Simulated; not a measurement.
Input and command of a calculation (plane waves; scalar-relativistic PAW potentials unless the input names others):

```yaml
crystal:
  lattice:
    - [0.0, 4.5441955553, 4.5441955553]
    - [4.5441955553, 0.0, 4.5441955553]
    - [4.5441955553, 4.5441955553, 0.0]
  atoms:
    - { symbol: K, position: [0.5, 0.5, 0.5] }
    - { symbol: Cs, position: [0.75, 0.75, 0.75] }
    - { symbol: Cs, position: [0.25, 0.25, 0.25] }
    - { symbol: Ni, position: [0.0, 0.0, 0.0], spin: 0.9 }
    - { symbol: F, position: [0.7893025686, 0.2106974314, 0.7893025686] }
    - { symbol: F, position: [0.2106974314, 0.2106974314, 0.7893025686] }
    - { symbol: F, position: [0.7893025686, 0.7893025686, 0.2106974314] }
    - { symbol: F, position: [0.7893025686, 0.2106974314, 0.2106974314] }
    - { symbol: F, position: [0.2106974314, 0.7893025686, 0.2106974314] }
    - { symbol: F, position: [0.2106974314, 0.7893025686, 0.7893025686] }
basis:
  ecutwfc: 420
kpoints:
  mp_grid: { grid: [8, 8, 8] }
hamiltonian:
  xc: pbe
scf:
  occupations: { method: fermi_dirac, width: 0.001 }
  mixing: { preconditioner: ldos }
output:
  forces: true
  eigenvalues: true
  stress: true
magnetization:
  spin_polarized: true
```

```bash
dft run input.yaml --threads 1 --pin off --max-ram 2560MiB --backend cpu --events-out ev --progress --plain --runs-dir out
```

Abridged log:
```
Pseudopotentials: kind: paw
Pseudopotential: K, paw, valence charge 9, recommended cutoff 420 eV (normal)
Pseudopotential: Cs, paw, valence charge 9, recommended cutoff 420 eV (normal)
Pseudopotential: Ni, paw, valence charge 18, recommended cutoff 420 eV (normal)
Pseudopotential: F, paw, valence charge 7, recommended cutoff 420 eV (normal)
Functional definition: PBE
Crystal: 10 atoms, lattice volume = 187.673 Å³
Basis set: ecut = 420 eV, 3695 PW (Γ), exchange–correlation on 90×90×90 points (8 copies of the dense FFT grid, shifted against one another)
Bands: 54, of which v1, the nominal top of the filled ones, is band 44 counted from 1 (43 counted from 0)
Symmetry: 48 space group operations
Space group: Fm-3m (ITA 225), of the structure as read, at distance tolerance 5.7e-5 Å
Magnetic group: BNS 225.116 (UNI 1618), of the structure as read, at distance tolerance 5.7e-5 Å
k-points: 29 of 512
Initial density: superposition of atomic densities (chi_scale 0.1, normalization cell, long waves kept (reshape's long-wave potential 0.01 eV rms))
Starting moments: Σ|m| = 0.9 μB on 1 of 10 sites
Initial wavefunctions: pseudopotential atomic-orbital guess
Functional: x = pbe(κ = 0.804, μ = 0.21951497), c = pbe(β = 0.06672455)
spin=Collinear: LDOS preconditioning applied to the charge; magnetization (m = ρ↑ − ρ↓) channel mixes plain (no charge-response kernel on spin).
SCF iter   1: F=—  HF=-23588.733354 eV  |F-HF|=—  |Δ(HF+E_count)|=         —  Δρ=1.33e-1 (↑1.00e-1 ↓1.33e-1) dr2=7.74e1  dr2_m=9.30e-1  M=0.379 μB ∫|m|=0.382 μB  β_m=0.30  ethr=3.10e-3  ⟨swp⟩=8.0  Hψ=13760  notcnv=0  defer=14
Mixer restart at iter 1: flushing history
SCF iter   2: F=—  HF=-23580.075874 eV  |F-HF|=—  |Δ(HF+E_count)|=    8.66e0  Δρ=7.32e-2 (↑6.85e-2 ↓7.32e-2) dr2=2.82e1  dr2_m=8.62e-2  M=1.000 μB ∫|m|=1.006 μB  β_m=0.45  ethr=3.10e-3  ⟨swp⟩=3.1  Hψ=6751  notcnv=0  defer=193
SCF iter   3: F=—  HF=-23576.335985 eV  |F-HF|=—  |Δ(HF+E_count)|=    3.74e0  Δρ=2.56e-2 (↑2.56e-2 ↓2.14e-2) dr2=3.04e0  dr2_m=3.42e-2  M=1.000 μB ∫|m|=1.038 μB  β_m=0.53  ethr=3.10e-3  ⟨swp⟩=3.6  Hψ=6884  notcnv=0  defer=198
SCF iter   4: F=—  HF=-23576.290205 eV  |F-HF|=—  |Δ(HF+E_count)|=   4.58e-2  Δρ=9.87e-3 (↑9.87e-3 ↓8.52e-3) dr2=5.14e-1  dr2_m=3.43e-3  M=1.000 μB ∫|m|=1.048 μB  β_m=0.77  ethr=3.10e-3  ⟨swp⟩=2.8  Hψ=5406  notcnv=0  defer=202
SCF iter   5: F=—  HF=-23576.418086 eV  |F-HF|=—  |Δ(HF+E_count)|=   1.28e-1  Δρ=3.90e-3 (↑3.90e-3 ↓2.62e-3) dr2=8.32e-2  dr2_m=1.32e-3  M=1.000 μB ∫|m|=1.048 μB  β_m=0.86  ethr=5.91e-4  ⟨swp⟩=3.7  Hψ=6251  notcnv=0  defer=194
SCF iter   6: F=—  HF=-23576.414019 eV  |F-HF|=—  |Δ(HF+E_count)|=   4.07e-3  Δρ=1.29e-3 (↑1.00e-3 ↓1.29e-3) dr2=4.77e-3  dr2_m=1.30e-3  M=1.000 μB ∫|m|=1.048 μB  β_m=0.85  ethr=9.56e-5  ⟨swp⟩=3.4  Hψ=5323  notcnv=0  defer=194
SCF iter   7: F=—  HF=-23576.415538 eV  |F-HF|=—  |Δ(HF+E_count)|=   1.52e-3  Δρ=7.22e-4 (↑7.22e-4 ↓3.99e-4) dr2=1.20e-3  dr2_m=1.84e-4  M=1.000 μB ∫|m|=1.047 μB  β_m=0.84  ethr=5.48e-6  ⟨swp⟩=3.6  Hψ=7071  notcnv=0  defer=205
SCF iter   8: F=—  HF=-23576.415362 eV  |F-HF|=—  |Δ(HF+E_count)|=   1.76e-4  Δρ=2.56e-4 (↑1.79e-4 ↓2.56e-4) dr2=1.00e-4  dr2_m=5.64e-5  M=1.000 μB ∫|m|=1.047 μB  β_m=0.76  ethr=1.38e-6  ⟨swp⟩=3.0  Hψ=6334  notcnv=0  defer=205
SCF iter   9: F=—  HF=-23576.415339 eV  |F-HF|=—  |Δ(HF+E_count)|=   2.30e-5  Δρ=9.92e-5 (↑9.92e-5 ↓7.26e-5) dr2=1.06e-5  dr2_m=1.10e-5  M=1.000 μB ∫|m|=1.046 μB  β_m=0.88  ethr=1.15e-7  ⟨swp⟩=3.1  Hψ=5531  notcnv=0  defer=205
SCF iter  10: F=—  HF=-23576.415242 eV  |F-HF|=—  |Δ(HF+E_count)|=   9.67e-5  Δρ=7.13e-6 (↑7.01e-6 ↓7.13e-6) dr2=2.06e-7  dr2_m=1.20e-8  M=1.000 μB ∫|m|=1.046 μB  β_m=0.85  ethr=1.22e-8  ⟨swp⟩=2.5  Hψ=5352  notcnv=0  defer=205
SCF iter  11: F=—  HF=-23576.415242 eV  |F-HF|=—  |Δ(HF+E_count)|=   3.41e-8  Δρ=2.58e-6 (↑2.58e-6 ↓2.24e-6) dr2=2.29e-8  dr2_m=9.04e-10  M=1.000 μB ∫|m|=1.046 μB  β_m=0.81  ethr=2.37e-10  ⟨swp⟩=2.0  Hψ=5356  notcnv=0  defer=205
SCF iter  12: F=-23576.415242 eV  HF=-23576.415242 eV  |F-HF|=7.64e-10  |Δ(HF+E_count)|=  5.02e-10  Δρ=5.18e-7 (↑5.18e-7 ↓3.48e-7) dr2=2.49e-10  dr2_m=2.02e-10  M=1.000 μB ∫|m|=1.046 μB  ethr=2.64e-11  ⟨swp⟩=11.0  Hψ=13569  notcnv=0
SCF 1 converged in 12 iterations: F = -23576.415242 eV  dr2 = 2.49e-10
SCF converged after 12 iterations
Magnetization: 1.0000 μB (44.0000 up, 43.0000 down)
Absolute magnetization: 1.0460 μB (∫|ρ↑−ρ↓|, with the PAW one-centre terms)
Spin contamination: 0.0193 ħ² per cell (⟨S²⟩ above its minimum at these occupations)
Per-site moments (μB) at R_I (Å): [(0.00281077, 1.08458414), (0.00038685, 1.33362254), (0.00038685, 1.33362254), (0.80918383, 0.78989652), (0.02499714, 0.78989652), (0.02499714, 0.78989652), (0.02499714, 0.78989652), (0.02499714, 0.78989652), (0.02499714, 0.78989652), (0.02499714, 0.78989652)]
Free energy (F): -23576.415242 eV
Harris-Foulkes:  -23576.415242 eV  (|F-HF|=7.64e-10)
Internal energy: -23576.415198 eV  (E = F + TS)
E sigma→0 (E₀):  -23576.415220 eV
Entropy (-TS):   -0.000045 eV (-0.004 meV/atom)
Fermi energy:    4.409413 eV
--- Forces (eV/Å), atoms counted from 1 ---
  atom   1  K      0.00000000     0.00000000     0.00000000
  atom   2  Cs     0.00000000     0.00000000     0.00000000
  atom   3  Cs     0.00000000     0.00000000     0.00000000
  atom   4  Ni     0.00000000     0.00000000     0.00000000
  atom   5  F      0.00000000    -0.01179112     0.00000000
  atom   6  F      0.00000000     0.00000000     0.01179112
  atom   7  F      0.00000000     0.00000000    -0.01179112
  atom   8  F      0.01179112     0.00000000     0.00000000
  atom   9  F      0.00000000     0.01179112     0.00000000
  atom  10  F     -0.01179112     0.00000000     0.00000000
--- Stress (GPa, compression-positive) ---
       -0.006544       0.000000       0.000000
        0.000000      -0.006544       0.000000
        0.000000       0.000000      -0.006544
  P = ⅓ Tr σ = -0.0065 GPa (-0.065 kbar)
```

Apart from outputs, empty bands and the relaxation, which only the reference makes, the input differs from a reference run on usual settings in scf.occupations.method: "gaussian" → "fermi_dirac"; scf.occupations.width: 0.1 → 0.001; scf.mixing.preconditioner: not typed → "ldos". The reference, at the same geometry, ended its own course with pressure 0.02 GPa, largest force 0.008 eV/Å, no gap on the mesh. This run converged in 12 SCF iterations with an energy at zero smearing 0.76 meV/atom above the reference's, pressure -0.01 GPa, largest force 0.012 eV/Å, no gap on the mesh. Its k mesh, for so narrow a smearing in a metal, is looser than usual, yet energy, pressure and forces hardly moved.

Moments start parallel, and another magnetic order may lie lower. No Hubbard U is used, which oxides and halides of open 3d shells often need for their gap.

The run took 60 s on 1 thread of Arm Neoverse V1, on a shared host, peak memory 0.78 GiB.